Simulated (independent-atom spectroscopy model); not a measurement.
# X-ray reflectivity of AlAs / TiSi₂ / AlN / Si

Simulated: specular X-ray reflectivity by Parratt recursion with Névot-Croce roughness and Henke factors; no beam divergence or background; θ is the grazing angle of incidence, not 2θ. Photon energy 8047.8 eV; layers from the top.

```csv
layer,density (g/cm³),thickness (nm),roughness of its top (nm)
AlAs,3.36,9.04,0.19
TiSi₂,3.53,11.2,0.58
AlN,3.09,41.3,0.4
Si,2.33,substrate,0.92
```

```tsv
θ (°)	log₁₀ R
0.07	-0.01
0.09	-0.01
0.11	-0.01
0.13	-0.02
0.15	-0.02
0.17	-0.02
0.19	-0.03
0.21	-0.04
0.23	-0.05
0.25	-0.10
0.27	-0.39
0.29	-0.80
0.31	-1.03
0.33	-1.76
0.35	-1.78
0.37	-1.93
0.39	-1.95
0.41	-1.69
0.43	-1.98
0.45	-2.05
0.47	-1.97
0.49	-2.33
0.51	-2.41
0.53	-2.24
0.55	-2.44
0.57	-2.49
0.59	-2.32
0.61	-2.45
0.63	-2.70
0.65	-2.65
0.67	-2.74
0.69	-3.14
0.71	-3.18
0.73	-3.09
0.75	-3.33
0.77	-3.30
0.79	-3.10
0.81	-3.20
0.83	-3.38
0.85	-3.28
```

The reflectivity stays below one half from 0.27° on. Away from its ends the grid shows 8 minima deeper than 0.02 in log₁₀ R, and log₁₀ R is -3.3 at 0.85°. Above the critical angle this step would barely resolve the fastest fringes.
